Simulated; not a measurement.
A starting guess for Si$_{3}$N$_{4}$:

```
CELL_PARAMETERS angstrom
      7.59500     0.00000     0.00000
     -3.79750     6.57746     0.00000
      0.00000     0.00000     2.90200
ATOMIC_POSITIONS crystal
  Si 0.17520 0.76860 0.25000
  Si 0.23140 0.40660 0.25000
  Si 0.59340 0.82480 0.25000
  Si 0.82480 0.23140 0.75000
  Si 0.76860 0.59340 0.75000
  Si 0.40660 0.17520 0.75000
  N  0.32980 0.03100 0.25000
  N  0.96900 0.29880 0.25000
  N  0.70120 0.67020 0.25000
  N  0.67020 0.96900 0.75000
  N  0.03100 0.70120 0.75000
  N  0.29880 0.32980 0.75000
  N  0.33333 0.66667 0.25000
  N  0.66667 0.33333 0.75000
```

Problem. What pressure and largest force component does r²SCAN (plane waves, PAW) find here?

Solution. 1.1 GPa and 0.21 eV/Å.

Problem. Cell and atoms are relaxed under the start's symmetry. What changes?

Solution. The volume grows by 0.4 % and the energy falls by less than 1 meV/atom; space group P6_3/m. Structure at the end of this relaxation, on a 4×4×8 k-mesh:
```
CELL_PARAMETERS angstrom
      7.60558     0.00000     0.00000
     -3.80279     6.58662     0.00000
      0.00000     0.00000     2.90582
ATOMIC_POSITIONS crystal
  Si 0.17535 0.76932 0.25000
  Si 0.23068 0.40603 0.25000
  Si 0.59397 0.82465 0.25000
  Si 0.82465 0.23068 0.75000
  Si 0.76932 0.59397 0.75000
  Si 0.40603 0.17535 0.75000
  N  0.33028 0.03124 0.25000
  N  0.96876 0.29904 0.25000
  N  0.70096 0.66972 0.25000
  N  0.66972 0.96876 0.75000
  N  0.03124 0.70096 0.75000
  N  0.29904 0.33028 0.75000
  N  0.33333 0.66667 0.25000
  N  0.66667 0.33333 0.75000
```

The cell was relaxed with r²SCAN under the symmetry of its start.

Potentials: the later of the program's two PAW sets.
